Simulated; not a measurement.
The relaxed structure here is a generated cell of BP: the first start was made by placing the elements on the sites of a structure type, and the end was not matched to a known phase here, so it may be hypothetical. Known forms of BP include space group No. 216.

The end point of a relaxation of BP. Space group Pmma (No. 51). Level of theory: PBEsol (plane waves to 420 eV, PAW, scalar-relativistic).

```cif
data_B2P2
_chemical_formula_sum 'B2 P2'
_space_group_name_H-M_alt 'P 1'
_space_group_IT_number 1
_cell_length_a 3.20251
_cell_length_b 3.18690
_cell_length_c 4.55944
_cell_angle_alpha 90.000
_cell_angle_beta 90.000
_cell_angle_gamma 90.000
loop_
_space_group_symop_operation_xyz
  'x, y, z'
loop_
_atom_site_label
_atom_site_type_symbol
_atom_site_fract_x
_atom_site_fract_y
_atom_site_fract_z
_atom_site_occupancy
B1 B 0.75000 0.00000 0.09467 1
B2 B 0.25000 0.00000 0.90533 1
P1 P 0.75000 0.50000 0.33694 1
P2 P 0.25000 0.50000 0.66306 1
```

* **Volume per atom**: 11.63 Å³
* **Band gap**: zero (metallic)
* **Density of states at the Fermi level**: about 0.037 states/eV/atom (0.05 eV Fermi–Dirac broadening, 15×15×10 k-mesh)
* **Shortest distances**: B–B 1.82 Å; B–P 1.94 Å; P–P 2.19 Å
* **k-mesh**: 15×15×10

Band energies at high-symmetry points (eV from the Fermi level; labels of this space group; no spin-orbit coupling), from −5 eV up to 1.3 eV:

```csv
point,energies
Γ,-4.43 -4.41 -0.40 0.13 0.46 0.75 1.06
X,-2.27 -2.27
S,-3.22 -3.22 -0.42 -0.42
Y,-3.99 -2.73 -1.25
Z,-4.60 -3.35 -3.24 -3.10 -2.88 -2.55 1.05
U,-2.10 -2.10 -1.54 -1.54
R,-4.75 -4.75
T,-3.02 -2.52 -1.06 -0.72
```

No spin polarisation in the result.

The run could not lose the symmetry of its start: the end is stationary, and may be a saddle point rather than a minimum.

It was reached from a disturbed copy of a P4/nmm (No. 129) cell, against which it lies -0.50 eV/atom.
